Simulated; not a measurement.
# Tc: stiffness from a series of strains

```yaml
crystal:
  lattice:
    - [2.74000, 0.00000, 0.00000]
    - [-1.37000, 2.37291, 0.00000]
    - [0.00000, 0.00000, 4.39800]
  atoms:
    - { symbol: Tc, position: [0.33333, 0.66667, 0.25000] }
    - { symbol: Tc, position: [0.66667, 0.33333, 0.75000] }
```

Atom numbers follow the list: Tc1, Tc2.

Conventional cell: a = 2.740 Å, b = 2.740 Å, c = 4.398 Å, α = 90.00°, β = 90.00°, γ = 120.00°. Around Tc (atom 1) lie 12 Tc at 2.71 to 2.74 Å.

The geometry is COD entry 1541062, unchecked; take it as a test cell.

All numbers below come from DFT, LDA, all-electron LAPW, scalar-relativistic.

Numerical set-up: a Γ-centred 17×17×9 k mesh, Fermi–Dirac smearing of 0.08 eV, basis error target 1 meV/atom, no spin polarisation.

The strain is applied along the Cartesian axes of the cell as listed (the other components stay zero). Fractional coordinates are held (clamped ions).

σ is the change of stress from the unstrained cell, whose pressure is -11.68 GPa (positive in compression); in σ tension is positive, so slopes are stress–strain coefficients at that pressure. In a metal the k mesh adds noise.

Only quantities that a quadratic follows smoothly over the whole series are listed; rougher ones are left out.

```
    εzz  σzz (GPa)  σxx (GPa)
-0.0200     -11.17      -3.86
-0.0100      -5.35      -1.87
 0.0000       0.00       0.00
 0.0200       9.57       3.30
```

Task: Fit the series and read off the stiffness at zero strain.

Result: Least-squares fits y = p0 + p1 x + p2 x² to the rows give σzz (GPa): p1 = 518, p2 = -2000; σxx (GPa): p1 = 179, p2 = -690. So C33 = 518 GPa and C13 = 179 GPa, for these axes.

Task: One run, at εzz = 0.0100, is withheld. Predict its row.

Result: The fits give 4.99, 1.72; the run gave 4.94, 1.73.

Timing: 5 timed runs behind this (inputs of 2 atoms) needed 39 to 50 s of wall time each (median 41 s), on one thread of Intel Xeon Platinum 8375C (Ice Lake). Launch command: `dft run input.yaml --threads 1 --pin off --max-ram 3072MiB --backend cpu --events-out ev --progress --plain --runs-dir out`. The hosts were shared, and the program was a development build.
